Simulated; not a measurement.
Input file for the program:

Input:
```yaml
crystal:
  lattice:
    - [3.4222392832, 0.0, 0.0]
    - [0.0, 3.4222392832, 0.0]
    - [0.0, 0.0, 4.9575361959]
  atoms:
    - { symbol: Na, position: [0.5, 0.5, 0.5] }
    - { symbol: Bi, position: [0.0, 0.0, 0.0] }
kpoints:
  mp_grid: { grid: [12, 12, 8] }
basis: { xc_grid: 2 }
hamiltonian:
  xc: pbe
  pseudopotentials: { kind: paw }
scf:
  occupations: { method: gaussian, width: 0.1 }
checkpoint: { read: metal.run }
output: { bader: true, populations: true }
```

Output (shortened):

```
Pseudopotential: Na, paw, valence charge 9
Pseudopotential: Bi, paw, valence charge 15
Functional definition: PBE
Crystal: 2 atoms, lattice volume = 58.061 Å³
Basis set: ecut = 420 eV, 1141 PW (Γ), exchange–correlation on 48×48×72 points (8 copies of the dense FFT grid, shifted against one another)
Bands: 20, of which v1, the nominal top of the filled ones, is band 12 counted from 1 (11 counted from 0)
Symmetry: 16 space group operations
Space group: P4/mmm (ITA 123), of the structure as read, at distance tolerance 3.9e-5 Å
k-points: 140 of 1152
Stability of the state it starts from, as read at its close in the unpolarized treatment …
iter 1 solved again at ethr=2.91e-7 eV; its pass at ethr=3.10e-3 eV (dr2=6.99e-5 eV) is discarded
SCF iter   1: F=—  HF=-13883.593745 eV  |F-HF|=—  |Δ(HF+E_count)|=         —  Δρ=4.44e-7  dr2=1.28e-10  ethr=2.91e-7  ⟨swp⟩=3.5  Hψ=20976  notcnv=0
preconditioner: auto → Kerker (q_TF=auto, 2.355 Å⁻¹)
SCF iter   2: F=-13883.593745 eV  HF=-13883.593745 eV  |F-HF|=1.46e-11  |Δ(HF+E_count)|=   8.48e-8  Δρ=2.35e-7  dr2=2.88e-11  ethr=1.00e-12  ⟨swp⟩=8.2  Hψ=12501  notcnv=0
SCF 1 converged in 2 iterations: F = -13883.593745 eV  dr2 = 2.88e-11
SCF converged after 2 iterations
Free energy (F): -13883.593745 eV
Harris-Foulkes:  -13883.593745 eV  (|F-HF|=1.46e-11)
Internal energy: -13883.590900 eV  (E = F + TS)
E sigma→0 (E₀):  -13883.592323 eV
Entropy (-TS):   -0.002845 eV (-1.422 meV/atom)
Fermi energy:    7.428020 eV
--- Per-component energies (eV) ---
  E_band       = -326.944720
  E_kinetic    = 423.363696
  E_local      = -2810.182675  (includes V_loc(G=0)·N_el)
  E_nonlocal   = 674.009269
  E_hartree    = 953.021632
  E_xc         = -190.030019
  E_vxc        = -194.133933  (∫ρ·V_xc dr)
  E_paw        = -10926.491173  (= ΣΔE_a)
  E_vpaw       = -326.043855  (= ΣTr[D̂ρ^β])
  E_aug_tail   = -0.000472  (compensation charges beyond the density's cutoff)
  E_ewald      = -2007.281157
  E_smearing   = -0.002845  (= −TS)
  E_closure    =  0.000000  (closes the sum)
  Σ components = -13883.593745   (vs F -13883.593745, Δ=0.00e0)
  [band-id]    e_kinetic+e_local+e_nonlocal+2·e_hartree+e_vxc+e_vpaw+e_augmentation_tail = -326.944707   (vs E_band -326.944720, Δ=1.39e-5)
--- Band table (eV; the first three rows and the last of 140) ---
  k-point 0: bands = ["-45.1350", "-17.0469", "-17.0410", "-17.0410", "-15.2252", "-15.0358", "-15.0167", "-14.9717", "-14.9717", "-4.3749", "5.4316", "7.7869", "10.3869", "10.3869", "13.6465", "14.2285", "18.5512", "18.9858", "19.9098", "19.9098"]
  k-point 1: bands = ["-45.1350", "-17.0472", "-17.0411", "-17.0411", "-15.2252", "-15.0357", "-15.0162", "-14.9717", "-14.9717", "-4.3524", "4.8985", "8.5726", "10.4085", "10.4085", "13.6995", "14.3064", "18.1472", "18.2818", "18.8439", "18.8439"]
  k-point 2: bands = ["-45.1350", "-17.0480", "-17.0413", "-17.0413", "-15.2252", "-15.0357", "-15.0152", "-14.9716", "-14.9716", "-4.2964", "4.1032", "10.1247", "10.4621", "10.4621", "13.8344", "14.5395", "17.1275", "17.6880", "18.0151", "18.0151"]
  k-point 139: bands = ["-45.1308", "-17.0829", "-17.0829", "-17.0383", "-15.1479", "-15.0230", "-15.0230", "-14.9509", "-14.9112", "-1.2883", "5.1656", "5.1656", "7.3292", "10.5063", "11.0035", "11.0035", "13.0158", "17.9717", "19.4329", "19.4329"]
--- Löwdin populations: 2 sites ---
  site symbol       q [e]
     0     Na      8.3946
     1     Bi     15.5423
  spilling = 0.002629 (of n_electrons = 24.000000)
--- Bader charges: 2 sites ---
  site symbol  charge [e]  shift [e]
     0     Na      0.7778     0.0001
     1     Bi     -0.7778     0.0001
  shift: an alarm, by how much a part of what the PAW files miss would move the charge. Where it is large, compare
  with a run on PAW files of another source; a small one proves nothing
  estimated error of the sums over rays = 8.3e-5 e
```

Cost: around 26 core-seconds (rough) on shared cores.

The workflow started from a Materials Project entry (that database holds measured and hypothetical structures alike); the Crystallography Open Database copy checked does not list it. With Na and Bi taken as one species the cell has the higher symmetry Fm-3m, so it may be an ordered model of a mixed-site phase. Whether it is the stable phase at ambient conditions was not checked. The cell was relaxed with PBE under the symmetry of its start; of distortions, only those at the zone centre were tested. Scalar-relativistic: spin–orbit coupling is off unless named, which matters more the heavier the elements.

Potentials: the later of the program's two PAW sets.

The program is a plane-wave DFT code.
